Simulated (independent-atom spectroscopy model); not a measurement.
**X-ray reflectivity of IrO₂ / SrTiO₃**

Simulated: specular X-ray reflectivity by Parratt recursion with Névot-Croce roughness and Henke factors; no beam divergence or background; θ is the grazing angle of incidence, not 2θ. Photon energy 8047.8 eV; layers from the top.

| layer | density (g/cm³) | thickness (nm) | roughness of its top (nm) |
| --- | --- | --- | --- |
| IrO₂ | 11.38 | 13.6 | 0.32 |
| SrTiO₃ | 5.12 | substrate | 0.18 |

```tsv
θ (°)	log₁₀ R
0.1	-0.02
0.15	-0.02
0.2	-0.04
0.25	-0.05
0.3	-0.07
0.35	-0.10
0.4	-0.17
0.45	-0.37
0.5	-0.91
0.55	-1.66
0.6	-1.39
0.65	-1.39
0.7	-1.68
0.75	-2.26
0.8	-2.58
0.85	-2.23
0.9	-2.12
0.95	-2.24
1	-2.59
1.05	-3.19
1.1	-3.15
1.15	-2.80
1.2	-2.69
1.25	-2.81
1.3	-3.14
1.35	-3.74
1.4	-3.74
1.45	-3.32
1.5	-3.17
1.55	-3.24
1.6	-3.52
1.65	-4.09
1.7	-4.35
1.75	-3.83
1.8	-3.60
1.85	-3.60
1.9	-3.81
1.95	-4.30
2	-4.97
2.05	-4.36
2.1	-4.02
2.15	-3.94
2.2	-4.08
2.25	-4.46
2.3	-5.30
2.35	-4.99
2.4	-4.46
2.45	-4.29
2.5	-4.34
2.55	-4.62
2.6	-5.29
2.65	-5.85
2.7	-4.95
2.75	-4.65
2.8	-4.61
2.85	-4.79
2.9	-5.27
2.95	-6.75
3	-5.55
3.05	-5.05
```

The reflectivity stays below one half from 0.45° on. Away from its ends the grid shows 9 minima deeper than 0.02 in log₁₀ R, and log₁₀ R is -5.1 at 3.05°.
